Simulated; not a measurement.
**rocksalt-structured RaTe**

Level of theory: DFT, r²SCAN, scalar-relativistic, no spin polarisation; plane waves to 600 eV with PAW datasets, 6×6×6 k-mesh, Gaussian smearing of 0.05 eV; PAW files: the program's generated set soft_2.

```
Ra Te
1.0
     0.00000    3.63293    3.63293
     3.63293    0.00000    3.63293
     3.63293    3.63293    0.00000
Ra Te
1 1
Direct
  0.50000 0.50000 0.50000
  0.00000 0.00000 0.00000
```

This is a trial structure made by placing the elements on a prototype's sites, so it needn't be the stable form.

Cell and atoms are those of this level's equilibrium.

The cell has space group Fm-3m (read at 0.01 Å). In it the stress is -0.01, -0.01, -0.01, 0.00, 0.00, 0.00 GPa and the largest force component 0.000 eV/Å. Each change below starts from this cell, without further relaxation. Stress is in GPa, positive in compression, in the order xx, yy, zz, yz, xz, xy; energies are counted from the cell above.

Q: One atom was moved along a Cartesian axis, and these forces appeared. Which atom, and about how far?
```tsv
atom	Fx (eV/Å)	Fy	Fz
Ra1	-0.157	0.000	0.000
Te2	0.157	0.000	0.000
```

A: Atom 1 (Ra) is moved by 0.08 Å along x; the energy changes by 6.2 meV per cell. Moving the other atom the opposite way is the same thing.

Q: A single strain component, atoms carried along, gave the stress -0.01, -0.02, -0.01, 0.00, 0.21, 0.00. Which component, and about how large?

A: An engineering strain of -2 % in xz; the energy changes by 1.3 meV per cell.

Q: All atoms and the cell are disturbed at random:
```xyz
2
Lattice="0.0287 3.6150 3.6332 3.6622 0.0017 3.6603 3.6930 3.6729 -0.0292" Properties=species:S:1:pos:R:3 pbc="T T T"
Ra    3.6543    3.6826    3.6037
Te    0.0377   -0.0378    0.0284
```
Give the energy change, the stress and the forces.

A: 18.1 meV per cell; stress -0.53, -0.23, -0.56, 0.19, -0.01, -0.15 GPa. The gap on the mesh goes from 2.25 eV to 2.28 eV.
```
atom  Fx (eV/Å)      Fy      Fz
 Ra1      0.128  -0.143   0.099
 Te2     -0.128   0.143  -0.099
```

Semilocal functionals underestimate band gaps, commonly by a third or more. Spin–orbit coupling, which matters for such heavy elements, is left out.

Run times: 4 timed runs behind this (r2SCAN single point; inputs of 2 atoms) took 27 to 79 s of wall time each, on 2 threads (processor not recorded). The program was a development build.
